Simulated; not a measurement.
SiO$_{2}$ in space group Fd-3m (No. 227; Si on 8a, O on 16c), the unnamed program at the r²SCAN level (PAW). The conduction-band minimum lies at Γ, with 1 equivalent valley. Second derivatives d²E/dk² of the lowest band at one valley (eV·Å²), along Cartesian directions:

```csv
direction,d²E/dk²
[100],12.66
[010],12.66
[001],12.66
[110],12.66
[101],12.66
[011],12.66
```

### Question
Find the principal effective masses, the density-of-states mass and the conductivity mass.

### Answer
Off-diagonal terms follow from H_xy = H[110] − (H_xx + H_yy)/2, and m*/mₑ = 7.620 eV·Å² over each eigenvalue: 0.60, 0.60, 0.60. One valley's DOS mass (m₁m₂m₃)^(1/3) = 0.60, conductivity mass 3/(Σ 1/mᵢ) = 0.60 mₑ.

### Question
What effective density of states Nc follows at 300 K for parabolic valleys?

### Answer
Nc = 2.509e19 × 1 × (0.60)^(3/2) ≈ 1.2e19 cm⁻³.

This is a known high-temperature phase of the composition, computed here at zero pressure and temperature. The r²SCAN relaxation kept the symmetry of its start. At this level the phase is dynamically unstable (imaginary phonons).

Potentials: the later of the program's two PAW sets.

Edges and masses are those of Kohn–Sham bands, whose gap is no quasiparticle gap.
